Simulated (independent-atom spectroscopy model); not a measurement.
**Electron backscattering and penetration of BaZnCO₃F₂**

Material: BaZnCO₃F₂, density 4.701 g/cm³ (from a DFT-relaxed cell). Simulated by single-scattering Monte Carlo in a thick homogeneous target (6000 tracks per energy, so values carry statistical noise): Dirac partial-wave elastic cross sections of free atoms and continuous slowing down by the Joy-Luo formula, without straggling or secondary electrons. Tracks are followed down to 3 % of the beam energy or 100 eV, whichever is larger.

Beam tilt 70° from the normal.

```
beam (keV)  backscatter coefficient  mean exit energy / beam energy  depth holding 99 % of tracks (nm)  median deposition depth (nm)  radius holding 90 % of exits (nm)
         3                     0.55                            0.76                                 80                            17                                 53
        10                     0.58                            0.80                                540                           130                                340
        20                     0.58                            0.81                               1700                           420                               1000
```

Run: 0.69 s of CPU time on 1 thread of Intel(R) Xeon(R) Processor @ 2.60GHz (shared host), peak memory 0.87 GiB.
